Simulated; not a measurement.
hypothetical BAs (space group Pnma)

```
BAs
1.0
    6.58729     0.00000     0.00000
    0.00000     3.40537     0.00000
    0.00000     0.00000     5.66510
B As
4 4
Direct
  0.66007   0.75000   0.90081
  0.83993   0.25000   0.40081
  0.33993   0.25000   0.09919
  0.16007   0.75000   0.59919
  0.33677   0.75000   0.89126
  0.16323   0.25000   0.39126
  0.66323   0.25000   0.10874
  0.83677   0.75000   0.60874
```

The slice is a (100) plane (indices of the conventional cell) through the point (0.663, 0.250, 0.109) (fractional), spanned by u = [010] and v = [001] in vectors of this cell: u (3.41 Å) and v (5.67 Å, at 90° to u). It covers one period; positions are fractions (u, v).

These are PBEsol (plane waves to 420 eV, PAW, scalar-relativistic) values and carry that method's errors. k mesh 5×10×6. These are valence fields of a PAW run, semicore shells included where kept as valence: close to a nucleus they are smooth pseudo fields. BAs was placed on the given prototype; in this space group it isn't among the measured cells at hand, so it is a hypothetical phase, unless it forms under other conditions; the measured ambient cells at hand have space group No. 216. BAs was relaxed with its symmetry unable to fall.

Q: What is the ELF at the density minimum of the shortest B–As line in this plane (2.07 Å)?

A: 0.9.

Q: The ELF has a maximum in the middle third of the B–As line. Where, and how high?

A: 0.89, 0.8 Å from B.

Q: Sketch the electrostatic potential energy of an electron, from the cell's mean on this plane as a map.

A: 
```
|xxxxxx00002211220000xxxx|
|xxxx000000xxxxxx000000xx|
|00000000xxxxxxxxxx000000|
|11223300xxxxxxxxxx003322|
|77776611xxxxxxxxxx116677|
|99887744xxxxxxxxxx447788|
|999988663300000033668899|
|999999775533333355779999|
|999999775533223355779999|
|999988775522112255778899|
|999988775533223355778899|
|888888887755445577888888|
|778888888877777788888888|
|777788889988888899888877|
|556677889999999999887766|
|112244778899999988774422|
|000000336688998866330000|
|xxxx000044778877440000xx|
|xxxxxx00227788772200xxxx|
|xxxxxx00115566551100xxxx|
```
Scale: ten equal steps from -2.00 (start of '0') to 6.38 (end of '9'), in the order '0123456789'. Values: electrostatic potential energy of an electron, from the cell's mean, in eV. The map has 12 points along u (two characters each, u = 0 at the left) and 20 along v (v = 0 in the bottom row). Points within 0.8 Å of a nucleus are blanked (x), as the pseudised field means little there. Values under -2 eV are set to -2. The zero, the cell's mean, hangs on the PAW cores.
